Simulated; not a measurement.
## KCSN: 41K NMR of the central transition

Cell: a computed structure from the Materials Project (it need not be an observed phase), atoms as given.

Space group Pbcm (No. 57); a = 6.5156, b = 11.1390, c = 6.4798 Å.

| site | Wyckoff | site symmetry | x | y | z |
| --- | --- | --- | --- | --- | --- |
| K | 4d | ..m | 0.7722 | 0.8869 | 0.2500 |
| C | 4d | ..m | 0.2516 | 0.9854 | 0.2500 |
| S | 4d | ..m | 0.9005 | 0.6041 | 0.2500 |
| N | 4d | ..m | 0.3544 | 0.8973 | 0.2500 |

One atom of each set is listed.

Method: Kohn–Sham DFT, PBE, plane waves and PAW, scalar-relativistic, 420 eV cutoff, Γ-centred 5×3×5 k-points, Fermi–Dirac smearing 0.02 eV.

41K has I = 3/2 and Q = 73.40 mb (Pyykkö 2018); at 18.8 T its Larmor frequency is ν₀ = 20.5 MHz. Only the quadrupole interaction is simulated: positions count from each site's isotropic chemical shift, and J coupling is left out, as are shift anisotropy and dipolar coupling, which fast spinning averages.

Simulated pattern of one K site (fast magic-angle spinning, Gaussian broadening 0.5 kHz):

| offset (kHz) | height |
| --- | --- |
| -23.31 | 0 |
| -22.34 | 4 |
| -21.38 | 7 |
| -20.41 | 7 |
| -19.44 | 8 |
| -18.48 | 8 |
| -17.51 | 8 |
| -16.55 | 9 |
| -15.58 | 12 |
| -14.62 | 48 |
| -13.65 | 80 |
| -12.68 | 81 |
| -11.72 | 60 |
| -10.75 | 54 |
| -9.79 | 52 |
| -8.82 | 52 |
| -7.86 | 54 |
| -6.89 | 58 |
| -5.92 | 65 |
| -4.96 | 88 |
| -3.99 | 100 |
| -3.03 | 70 |
| -2.06 | 22 |
| -1.09 | 0 |

**Question.** Which |C_Q| and η does the pattern imply?

**Answer.** The pattern spans 20.2 kHz before broadening and its centre of gravity is at -9.02 kHz, which fixes P_Q; the places of the horns and steps fix η. That gives P_Q = 2.72 MHz, |C_Q| = 2.71 MHz and η = 0.17. The sign of C_Q can't be read from the pattern.

The largest force is 0.6 eV/Å, so the atoms aren't at the calculated equilibrium and relaxing them would move these values.

The run behind this (16 atoms in its input) took 64 s of wall time on one thread of Arm Neoverse V1. Launch command: `dft run input.yaml --threads 1 --pin off --max-ram 2560MiB --backend cpu --events-out ev --progress --plain --runs-dir out`. The host was shared, so the time is rough. The program was a development build.
